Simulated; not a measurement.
ZrZnC: balancing the decomposition

These are results of DFT PBE, scalar-relativistic, plane waves, PAW, not measurements. Settings: cutoff 420 eV, Γ-centred meshes spaced at most about 0.3 Å⁻¹, and about 0.25 Å⁻¹ or finer for metals (2π included), Gaussian smearing. No spin polarisation.

Formation energies are uncorrected and refer to the elements' standard structures at the same level.

These are static total energies at zero pressure. The reference form of C is held partly by dispersion forces, which this level lacks.

A trial structure of ZrZnC (reached from: ErCoC type (Pmmm) distorted into a subgroup, changed on relaxing; relaxed: space group P4/mmm (No. 123), a = 3.277 Å, c = 4.016 Å) has a formation energy of -0.268 eV/atom. At its composition the lowest mixture among the elements and 10 reference phases computed alike (known compounds that weren't computed, and may change it: ZrZn22) consists of these:

```tsv
phase	source	ΔE_f (eV/atom)
Zn (solid)	element	-0.004
ZrC (Fm-3m)	textbook type	-0.858
```

The lowest database cell of Zn (-0.004) lies slightly below the reference, hence the non-zero entry.

**Question.** Write the balanced decomposition and find its energy per atom, per formula unit and per mole of formula units.

**Answer.** Balancing Zr, Zn and C gives ZrZnC → Zn + ZrC. The left side holds 3 atoms, and the products take 1/3 (Zn) and 2/3 (ZrC) of them. The mixture therefore lies at 1/3 × (-0.004) + 2/3 × (-0.858) = -0.573 eV/atom. The reaction energy is -0.573 − (-0.268) = -0.305 eV/atom. Times 3 atoms that is -0.915 eV per ZrZnC, and times 96.485 it is -88 kJ per mole of ZrZnC. Decomposition is downhill, so the trial structure is unstable against this mixture.
